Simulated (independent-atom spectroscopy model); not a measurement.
k-ratios are calculated against notional pure-element standards by Monte Carlo with 8000 tracks; absorption is included, secondary fluorescence is not, and H to Be give no line.

Q: At 10 keV and take-off angle 40° a compound of density 4.26 g/cm³ gives the k-ratios Rb Lα 0.227, Ag Lα 0.159, I Lα 0.540. It holds only these elements. What is its simplest formula?

A: The composition follows by iterating the matrix correction: Rb₂AgI₃, with mass fractions Rb 25.9 %, Ag 16.4 %, I 57.7 %. The matrix corrections, mass fraction over k-ratio, are Rb 1.14, Ag 1.03, I 1.07; the escaping fractions of the generated X-rays are Rb 0.75, Ag 0.90, I 0.94.

Run: 0.48 s of CPU time on 1 thread of Intel(R) Xeon(R) Processor @ 2.60GHz (shared host), peak memory 0.87 GiB. The time includes the standards where they had not yet been cached.
